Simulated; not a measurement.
Input file for the program:

Input:
```yaml
crystal:
  lattice:
    - [-3.0397034232, 3.0397034232, 2.4195649844]
    - [3.0397034232, -3.0397034232, 2.4195649844]
    - [3.0397034232, 3.0397034232, -2.4195649844]
  atoms:
    - { symbol: Cu, position: [0.75, 0.75, 0.0] }
    - { symbol: Cu, position: [0.25, 0.25, 0.0] }
    - { symbol: Al, position: [0.3420460073, 0.1579539927, 0.5] }
    - { symbol: Al, position: [0.6579539927, 0.8420460073, 0.5] }
    - { symbol: Al, position: [0.1579539927, 0.6579539927, 0.8159079854] }
    - { symbol: Al, position: [0.8420460073, 0.3420460073, 0.1840920146] }
kpoints:
  mp_grid: { grid: [11, 11, 11] }
basis: { xc_grid: 2 }
hamiltonian:
  xc: pbe
  pseudopotentials: { paw: { folder: ./paw }, kind: paw }
scf:
  occupations: { method: gaussian, width: 0.1 }
relax:
  f_tol: 0.01
  max_steps: 60
  cell: { stress_tol: 0.015 }
output: { eigenvalues: true }
```

Output (shortened):

```
Pseudopotential: Cu, paw, valence charge 19
Pseudopotential: Al, paw, valence charge 3
Functional definition: PBE
Crystal: 6 atoms, lattice volume = 89.425 Å³
Basis set: ecut = 420 eV, 1729 PW (Γ), exchange–correlation on 72×72×72 points (8 copies of the dense FFT grid, shifted against one another)
Bands: 31, of which v1, the nominal top of the filled ones, is band 25 counted from 1 (24 counted from 0)
Symmetry: 16 space group operations
Space group: I4/mcm (ITA 140), of the structure as read, at distance tolerance 4.5e-5 Å
k-points: 126 of 1331
SCF iter   1: F=—  HF=-15408.688980 eV  |F-HF|=—  |Δ(HF+E_count)|=         —  Δρ=3.55e-1  dr2=8.47e1  ethr=3.10e-3  ⟨swp⟩=7.7  Hψ=18840  notcnv=0
preconditioner: auto → Kerker (q_TF=auto, 2.476 Å⁻¹)
SCF iter   2: F=—  HF=-15402.753984 eV  |F-HF|=—  |Δ(HF+E_count)|=    5.93e0  Δρ=1.11e-1  dr2=1.07e1  ethr=3.10e-3  ⟨swp⟩=2.2  Hψ=8714  notcnv=0  defer=152
SCF iter   3: F=—  HF=-15401.679524 eV  |F-HF|=—  |Δ(HF+E_count)|=    1.07e0  Δρ=5.20e-2  dr2=2.71e0  ethr=3.10e-3  ⟨swp⟩=2.0  Hψ=5484  notcnv=0  defer=146
SCF iter   4: F=—  HF=-15401.392683 eV  |F-HF|=—  |Δ(HF+E_count)|=   2.87e-1  Δρ=1.51e-2  dr2=3.34e-1  ethr=3.10e-3  ⟨swp⟩=2.2  Hψ=5674  notcnv=0  defer=146
SCF iter   5: F=—  HF=-15401.347037 eV  |F-HF|=—  |Δ(HF+E_count)|=   4.56e-2  Δρ=1.32e-3  dr2=1.92e-3  ethr=6.69e-4  ⟨swp⟩=2.6  Hψ=6958  notcnv=0  defer=147
SCF iter   6: F=—  HF=-15401.348721 eV  |F-HF|=—  |Δ(HF+E_count)|=   1.68e-3  Δρ=5.84e-4  dr2=5.57e-4  ethr=3.84e-6  ⟨swp⟩=2.1  Hψ=6872  notcnv=0  defer=147
SCF iter   7: F=—  HF=-15401.348569 eV  |F-HF|=—  |Δ(HF+E_count)|=   1.52e-4  Δρ=1.18e-4  dr2=1.32e-5  ethr=1.11e-6  ⟨swp⟩=2.1  Hψ=5707  notcnv=0  defer=147
SCF iter   8: F=—  HF=-15401.348565 eV  |F-HF|=—  |Δ(HF+E_count)|=   3.58e-6  Δρ=1.83e-5  dr2=2.39e-7  ethr=2.64e-8  ⟨swp⟩=2.0  Hψ=6902  notcnv=0  defer=147
SCF iter   9: F=-15401.348565 eV  HF=-15401.348565 eV  |F-HF|=4.26e-9  |Δ(HF+E_count)|=   9.82e-8  Δρ=3.77e-6  dr2=9.04e-9  ethr=2.00e-10  ⟨swp⟩=8.9  Hψ=16159  notcnv=0
SCF 1 converged in 9 iterations: F = -15401.348565 eV  dr2 = 9.04e-9
relax step   1: F+E_penalty+E_count = -15401.34856495 eV  Δ(F+E_penalty+E_count) = +0.000e0 eV  max|allowed force component| = 5.340e-3 eV/Å  Δτ_max = 0.0000 Å  P = +0.019 GPa  Ω = 89.425 Å³  (9 SCF iters, dr2 threshold 1.00e-7 eV, accepted)
Crystal: 6 atoms, lattice volume = 89.394 Å³
iter 1 solved again at ethr=3.97e-7 eV; its pass at ethr=3.10e-3 eV (dr2=1.98e-4 eV) is discarded
SCF iter   1: F=—  HF=-15401.351575 eV  |F-HF|=—  |Δ(HF+E_count)|=         —  Δρ=4.57e-4  dr2=1.87e-4  ethr=3.97e-7  ⟨swp⟩=2.0  Hψ=19170  notcnv=0
preconditioner: auto → Kerker (q_TF=auto, 2.476 Å⁻¹)
SCF iter   2: F=—  HF=-15401.351557 eV  |F-HF|=—  |Δ(HF+E_count)|=   1.73e-5  Δρ=2.30e-4  dr2=5.34e-5  ethr=3.75e-7  ⟨swp⟩=1.1  Hψ=3914  notcnv=0
SCF iter   3: F=—  HF=-15401.351554 eV  |F-HF|=—  |Δ(HF+E_count)|=   2.98e-6  Δρ=2.33e-4  dr2=3.60e-5  ethr=1.07e-7  ⟨swp⟩=2.1  Hψ=5914  notcnv=0
SCF iter   4: F=—  HF=-15401.351547 eV  |F-HF|=—  |Δ(HF+E_count)|=   7.58e-6  Δρ=2.55e-5  dr2=4.83e-7  ethr=7.19e-8  ⟨swp⟩=2.0  Hψ=5289  notcnv=0
iter 5 did not close the SCF: its close was put off for the readings that it lacked (scf_convergence_deferred on its scf_iter line)
SCF iter   5: F=-15401.351546 eV  HF=-15401.351547 eV  |F-HF|=3.59e-7  |Δ(HF+E_count)|=   5.33e-8  Δρ=1.91e-5  dr2=2.45e-7  ethr=9.66e-10  ⟨swp⟩=2.2  Hψ=6142  notcnv=0
SCF iter   6: F=-15401.351547 eV  HF=-15401.351547 eV  |F-HF|=2.06e-8  |Δ(HF+E_count)|=   3.07e-8  Δρ=3.46e-6  dr2=9.77e-9  ethr=4.90e-10  ⟨swp⟩=2.1  Hψ=12702  notcnv=0
SCF 2 converged in 6 iterations: F = -15401.351547 eV  dr2 = 9.77e-9
relax step   2: F+E_penalty+E_count = -15401.35154658 eV  Δ(F+E_penalty+E_count) = -2.982e-3 eV  max|allowed force component| = 1.138e-2 eV/Å  Δτ_max = 0.0012 Å  P = +0.062 GPa  Ω = 89.394 Å³  energy of the carried Pulay correction = +5.836e-6 eV  (6 SCF …
Crystal: 6 atoms, lattice volume = 89.500 Å³
Basis set: ecut = 420 eV, 1721 PW (Γ), exchange–correlation on 72×72×72 points (8 copies of the dense FFT grid, shifted against one another)
iter 1 solved again at ethr=3.94e-7 eV; its pass at ethr=3.10e-3 eV (dr2=1.97e-4 eV) is discarded
SCF iter   1: F=—  HF=-15401.352624 eV  |F-HF|=—  |Δ(HF+E_count)|=         —  Δρ=4.79e-4  dr2=1.61e-4  ethr=3.94e-7  ⟨swp⟩=2.0  Hψ=19450  notcnv=0
preconditioner: auto → Kerker (q_TF=auto, 2.476 Å⁻¹)
SCF iter   2: F=—  HF=-15401.352612 eV  |F-HF|=—  |Δ(HF+E_count)|=   1.20e-5  Δρ=2.32e-4  dr2=4.27e-5  ethr=3.23e-7  ⟨swp⟩=2.1  Hψ=5045  notcnv=0
SCF iter   3: F=—  HF=-15401.352611 eV  |F-HF|=—  |Δ(HF+E_count)|=   7.65e-7  Δρ=1.77e-4  dr2=2.22e-5  ethr=8.53e-8  ⟨swp⟩=2.1  Hψ=5686  notcnv=0
SCF iter   4: F=—  HF=-15401.352608 eV  |F-HF|=—  |Δ(HF+E_count)|=   3.74e-6  Δρ=3.59e-5  dr2=8.48e-7  ethr=4.44e-8  ⟨swp⟩=2.1  Hψ=5365  notcnv=0
iter 5 did not close the SCF: its close was put off for the readings that it lacked (scf_convergence_deferred on its scf_iter line)
SCF iter   5: F=-15401.352607 eV  HF=-15401.352607 eV  |F-HF|=7.56e-9  |Δ(HF+E_count)|=   2.05e-7  Δρ=3.52e-6  dr2=7.79e-9  ethr=1.70e-9  ⟨swp⟩=1.4  Hψ=4207  notcnv=0
SCF iter   6: F=-15401.352607 eV  HF=-15401.352607 eV  |F-HF|=1.25e-9  |Δ(HF+E_count)|=   1.50e-8  Δρ=1.58e-6  dr2=1.39e-9  ethr=1.56e-11  ⟨swp⟩=1.4  Hψ=10814  notcnv=0
SCF 3 converged in 6 iterations: F = -15401.352607 eV  dr2 = 1.39e-9
relax step   3: F+E_penalty+E_count = -15401.35260747 eV  Δ(F+E_penalty+E_count) = -1.061e-3 eV  max|allowed force component| = 7.504e-4 eV/Å  Δτ_max = 0.0046 Å  P = -0.029 GPa  Ω = 89.500 Å³  energy of the carried Pulay correction = -3.100e-5 eV  (6 SCF …
Crystal: 6 atoms, lattice volume = 89.468 Å³
iter 1 solved again at ethr=3.05e-8 eV; its pass at ethr=3.10e-3 eV (dr2=1.52e-5 eV) is discarded
SCF iter   1: F=—  HF=-15401.352624 eV  |F-HF|=—  |Δ(HF+E_count)|=         —  Δρ=1.44e-4  dr2=1.54e-5  ethr=3.05e-8  ⟨swp⟩=2.8  Hψ=18931  notcnv=0
preconditioner: auto → Kerker (q_TF=auto, 2.476 Å⁻¹)
SCF iter   2: F=—  HF=-15401.352627 eV  |F-HF|=—  |Δ(HF+E_count)|=   3.01e-6  Δρ=2.36e-5  dr2=6.30e-7  ethr=3.05e-8  ⟨swp⟩=2.0  Hψ=5177  notcnv=0
SCF iter   3: F=—  HF=-15401.352622 eV  |F-HF|=—  |Δ(HF+E_count)|=   5.32e-6  Δρ=2.01e-5  dr2=6.26e-7  ethr=1.26e-9  ⟨swp⟩=2.0  Hψ=7013  notcnv=0
SCF iter   4: F=—  HF=-15401.352622 eV  |F-HF|=—  |Δ(HF+E_count)|=   7.92e-8  Δρ=6.95e-6  dr2=4.21e-8  ethr=1.25e-9  ⟨swp⟩=2.4  Hψ=5439  notcnv=0
iter 5 did not close the SCF: its close was put off for the readings that it lacked (scf_convergence_deferred on its scf_iter line)
SCF iter   5: F=-15401.352622 eV  HF=-15401.352622 eV  |F-HF|=6.35e-10  |Δ(HF+E_count)|=   1.01e-8  Δρ=2.38e-6  dr2=2.39e-9  ethr=8.41e-11  ⟨swp⟩=2.0  Hψ=5899  notcnv=0
SCF iter   6: F=-15401.352622 eV  HF=-15401.352622 eV  |F-HF|=5.09e-11  |Δ(HF+E_count)|=   1.63e-9  Δρ=2.75e-7  dr2=7.16e-11  ethr=4.78e-12  ⟨swp⟩=2.0  Hψ=12198  notcnv=0
SCF 4 converged in 6 iterations: F = -15401.352622 eV  dr2 = 7.16e-11
relax step   4: F+E_penalty+E_count = -15401.35262197 eV  Δ(F+E_penalty+E_count) = -1.450e-5 eV  max|allowed force component| = 3.229e-4 eV/Å  Δτ_max = 0.0000 Å  P = +0.008 GPa  Ω = 89.468 Å³  energy of the carried Pulay correction = -2.125e-5 eV  (6 SCF …
Crystal: 6 atoms, lattice volume = 89.468 Å³
iter 1 solved again at ethr=4.94e-7 eV; its pass at ethr=3.10e-3 eV (dr2=2.47e-4 eV) is discarded
SCF iter   1: F=—  HF=-15401.352272 eV  |F-HF|=—  |Δ(HF+E_count)|=         —  Δρ=4.35e-4  dr2=3.52e-6  ethr=4.94e-7  ⟨swp⟩=2.2  Hψ=25660  notcnv=0
preconditioner: auto → Kerker (q_TF=auto, 2.476 Å⁻¹)
SCF iter   2: F=—  HF=-15401.352558 eV  |F-HF|=—  |Δ(HF+E_count)|=   2.86e-4  Δρ=2.20e-4  dr2=9.05e-7  ethr=7.05e-9  ⟨swp⟩=1.2  Hψ=3940  notcnv=0
SCF iter   3: F=—  HF=-15401.352656 eV  |F-HF|=—  |Δ(HF+E_count)|=   9.85e-5  Δρ=1.51e-6  dr2=1.04e-9  ethr=1.81e-9  ⟨swp⟩=1.0  Hψ=3906  notcnv=0
SCF iter   4: F=—  HF=-15401.352656 eV  |F-HF|=—  |Δ(HF+E_count)|=  4.53e-10  Δρ=7.18e-7  dr2=2.85e-10  ethr=2.08e-12  ⟨swp⟩=2.0  Hψ=7067  notcnv=0
SCF iter   5: F=—  HF=-15401.352656 eV  |F-HF|=—  |Δ(HF+E_count)|=  3.46e-11  Δρ=3.17e-7  dr2=6.14e-11  ethr=1.00e-12  ⟨swp⟩=1.0  Hψ=3906  notcnv=0
SCF iter   6: F=-15401.352656 eV  HF=-15401.352656 eV  |F-HF|=7.28e-12  |Δ(HF+E_count)|=  9.09e-12  Δρ=8.03e-8  dr2=4.53e-12  ethr=1.00e-12  ⟨swp⟩=3.7  Hψ=15036  notcnv=0
SCF 5 converged in 6 iterations: F = -15401.352656 eV  dr2 = 4.53e-12
relax step   5: F+E_penalty+E_count = -15401.35265646 eV  Δ(F+E_penalty+E_count) = -3.449e-5 eV  max|allowed force component| = 3.008e-4 eV/Å  Δτ_max = 0.0000 Å  P = +0.008 GPa  Ω = 89.468 Å³  stress off target by 1.14e-2 GPa  SCF on the basis re-selected at …
basis re-selected at this cell: Δ(F+E_penalty+E_count) = -3.449e-5 eV, ΔP =  0.000 GPa vs the last step
the relaxation is at rest under the 16 symmetry operations that the run kept from its start: a minimum is not shown …
SCF converged after 6 iterations
Free energy (F): -15401.352656 eV
Harris-Foulkes:  -15401.352656 eV  (|F-HF|=7.28e-12)
Internal energy: -15401.341468 eV  (E = F + TS)
E sigma→0 (E₀):  -15401.347062 eV
Entropy (-TS):   -0.011188 eV (-1.865 meV/atom)
Fermi energy:    10.220721 eV
--- Per-component energies (eV) ---
  E_band       = -936.958917
  E_kinetic    = 615.875683
  E_local      = -13343.906413  (includes V_loc(G=0)·N_el)
  E_nonlocal   = 1805.652290
  E_hartree    = 5881.828221
  E_xc         = -290.843039
  E_vxc        = -297.714650  (∫ρ·V_xc dr)
  E_paw        = -5498.452357  (= ΣΔE_a)
  E_vpaw       = -1480.524545  (= ΣTr[D̂ρ^β])
  E_aug_tail   = 0.001972  (compensation charges beyond the density's cutoff)
  E_ewald      = -4571.497825
  E_smearing   = -0.011188  (= −TS)
  E_closure    = 0.000000  (closes the sum)
  Σ components = -15401.352656   (vs F -15401.352656, Δ=0.00e0)
  [band-id]    e_kinetic+e_local+e_nonlocal+2·e_hartree+e_vxc+e_vpaw+e_augmentation_tail = -936.959222   (vs E_band -936.958917, Δ=-3.05e-4)
--- Forces (eV/Å), atoms counted from 1 ---
  atom   1  Cu     0.00000000     0.00000000     0.00000000
  atom   2  Cu     0.00000000     0.00000000     0.00000000
  atom   3  Al    -0.00030084     0.00030084     0.00000000
  atom   4  Al     0.00030084    -0.00030084     0.00000000
  atom   5  Al    -0.00030084    -0.00030084     0.00000000
  atom   6  Al     0.00030084     0.00030084     0.00000000
  max |Σ_I F_I| component: 9.54e-18 eV/Å
--- Stress (GPa, compression-positive) ---
        0.005592       0.000000       0.000000
        0.000000       0.005592       0.000000
        0.000000       0.000000       0.011395
  P = ⅓ Tr σ = 0.0075 GPa (0.075 kbar)
--- Band table (eV; the first three rows and the last of 126) ---
  k-point 0: bands = ["-103.4575", "-103.4488", "-60.8332", "-60.8332", "-60.8248", "-60.8248", "-60.8157", "-60.7230", "-0.5159", "4.9481", "5.1552", "5.1552", "5.1898", "6.0844", "6.2058", "6.5160", "6.8151", "7.0669", "7.0669", "7.3189", "7.3189", …
  k-point 1: bands = ["-103.4575", "-103.4489", "-60.8332", "-60.8332", "-60.8248", "-60.8248", "-60.8157", "-60.7230", "-0.4481", "4.8476", "5.1382", "5.1637", "5.1771", "6.0447", "6.2175", "6.4883", "6.7463", "6.7524", "7.0662", "7.0669", "7.4161", …
  k-point 2: bands = ["-103.4575", "-103.4488", "-60.8332", "-60.8332", "-60.8248", "-60.8247", "-60.8157", "-60.7230", "-0.2455", "4.3601", "5.0932", "5.1754", "5.2398", "5.9564", "6.2317", "6.2517", "6.3620", "6.6505", "7.0645", "7.0669", "7.6729", …
  k-point 125: bands = ["-103.4575", "-103.4488", "-60.8332", "-60.8332", "-60.8247", "-60.8247", "-60.8157", "-60.7230", "2.7423", "3.3313", "3.4803", "4.0219", "4.9452", "5.3867", "5.4700", "5.7489", "5.9101", "6.1703", "6.1773", "6.4889", "6.9716", …
--- Relaxed structure (4 steps of the walk, 4 accepted, 1 SCFs on fresh bases) ---
  F+E_penalty+E_count = -15401.35265646 eV   max|allowed force component| = 3.008e-4 eV/Å   (the final SCF, on the basis selected at the relaxed cell)
  cell:  # Å, volume = 89.4680 Å³
    - [-3.0255728186353577, 3.0255728186353577, 2.4433879157462637]
    - [3.0255728186353577, -3.0255728186353577, 2.4433879157462637]
    - [3.0255728186353577, 3.0255728186353577, -2.4433879157462637]
  atoms:
    - { symbol: Cu, position: [0.7500000000000001, 0.7500000000000001, 0.0] }
    - { symbol: Cu, position: [0.25, 0.25, 0.0] }
    - { symbol: Al, position: [0.341368625934099, 0.15863137406590092, 0.4999999999999999] }
    - { symbol: Al, position: [0.6586313740659009, 0.8413686259340989, 0.49999999999999994] }
    - { symbol: Al, position: [0.15863137406590092, 0.6586313740659009, 0.8172627481318019] }
    - { symbol: Al, position: [0.8413686259340989, 0.3413686259340991, 0.18273725186819803] }
```

Cost: about 80 core-seconds (a rough figure) on shared cores.

Symmetry was held in the PBE relaxation. The run is not spin-polarised.

Potentials: the earlier of the program's two PAW sets.

The program is a plane-wave DFT code.
